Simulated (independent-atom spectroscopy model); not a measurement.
Model calculation of the refractive index n = 1 − δ + i β from Henke atomic scattering factors, independent atoms; the tables cover 30 eV to 30 keV.

The intended calculation: Ho₂In, density 9.048 g/cm³, photon energy 5414.7 eV.

**Question.** This was typed. What does the program do?

```yaml
formula: Ho2In
density: 9.048   # g/cm3
photon_energy: 100000   # eV
```

**Answer.** It refuses the input: photon energy outside the tables. The typed 100000 eV is above 30 keV. The sound input gives δ = 4.956e-05 and β = 7.023e-06.
